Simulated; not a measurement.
Starting cell, TiSe2 (CdI2 type):

```yaml
crystal:
  lattice:
    - [7.08675, 0.00000, 0.00000]
    - [-1.77169, 3.06865, 0.00000]
    - [0.00000, 0.00000, 6.07545]
  atoms:
    - { symbol: Ti, position: [0.00000, 0.00000, 0.00000] }
    - { symbol: Ti, position: [0.50000, 0.00000, 0.00000] }
    - { symbol: Se, position: [0.16667, 0.66667, 0.25039] }
    - { symbol: Se, position: [0.66667, 0.66667, 0.25039] }
    - { symbol: Se, position: [0.33333, 0.33333, 0.74961] }
    - { symbol: Se, position: [0.83333, 0.33333, 0.74961] }
```

In each cell atom 1 (Ti, nearest neighbour Se at 2.549 Å; its periodic images, 3.5 Å or more away, move with it) moves by s·(1.000, 0.000, 0.000) (along Cartesian x), the rest being held.

These are r2SCAN+rVV10 (plane waves to 500 eV, PAW, scalar-relativistic) values and carry that method's errors. k mesh 6×12×6 (Γ-centred), Fermi-Dirac smearing 0.05 eV. E stands for the smeared free energy. With partly filled bands, energies and forces of such displacements shift with the k mesh and the smearing. TiSe2 is run without spin polarisation. TiSe2 was relaxed with its symmetry unable to fall. The zero of ΔE is the undisplaced structure. The last digit holds for this mesh only.

| s (Å) | ΔE (meV/cell) |
|---|---|
| -0.250 | 234.5 |
| -0.200 | withheld |
| -0.150 | 81.4 |
| -0.100 | 35.8 |
| -0.050 | 8.9 |
| 0.000 | 0.0 |
| 0.050 | 8.9 |
| 0.100 | 35.8 |
| 0.150 | 81.4 |
| 0.200 | withheld |
| 0.250 | 234.5 |

**Question.** Fit an even polynomial form (powers 2, 4) to the given rows and predict ΔE at s = 0.200.

**Answer.** Least squares on the 9 given rows: ΔE = (3544)·s² + (3332)·s⁴, in meV/cell with s in Å; root-mean-square residual 0.02 meV/cell. At 0.200 the fit gives 147.1 meV/cell; the calculation gives 146.8 meV/cell, so the interpolation is off by 0.3 (+0.2 %). The quadratic term alone would give 141.8 meV/cell.

(A displaced cell: forces are minus the slopes of the energy, force constants its curvatures, and phonons follow from these.)
